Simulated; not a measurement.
Relaxed candidate structures of MgB$_{2}$:

A. I4/mmm (No. 139), tI6, AFLOW prototype AB2_tI6_139_a_e (C11_b, as in Si2Mo); a = 2.683 Å, b = 2.683 Å, c = 8.390 Å, α = 90.00°, β = 90.00°, γ = 90.00°; Mg 2a (0.000, 0.000, 0.000); B 4e (0.000, 0.000, 0.283)

B. Pmm2 (No. 25), oP6; a = 3.025 Å, b = 3.069 Å, c = 6.845 Å, α = 90.00°, β = 90.00°, γ = 90.00°; B 1a (0.000, 0.000, 0.851); Mg 1c (0.500, 0.000, 0.540); B 1b (0.000, 0.500, 0.694); Mg 1d (0.500, 0.500, 0.158); B 1d (0.500, 0.500, 0.830); B 1b (0.000, 0.500, 0.426)

C. P6/mmm (No. 191), hP6; a = 3.101 Å, b = 3.101 Å, c = 8.064 Å, α = 90.00°, β = 90.00°, γ = 120.00°; B 4h (0.333, 0.667, 0.118); Mg 2e (0.000, 0.000, 0.318)

**Question.** Order them by energy per atom (lowest first) at the level PBE (plane waves to 420 eV, PAW, scalar-relativistic).

**Answer.** C (reference), B (+0.36 eV/atom), A (+0.74 eV/atom)

The lowest structure calculated, P6/mmm, hP3, AFLOW prototype AB2_hP3_191_a_d (C32, as in AlB2), is not among these; it lies 0.32 eV/atom below the lowest of them. Each run could gain symmetry but not lose that of its start, so entries can be saddle points. All of these are generated cells (placed on structure types, drawn at random, substituted or restacked) that were not matched to a known phase here. Static energies at zero pressure. No spin polarisation in the result.
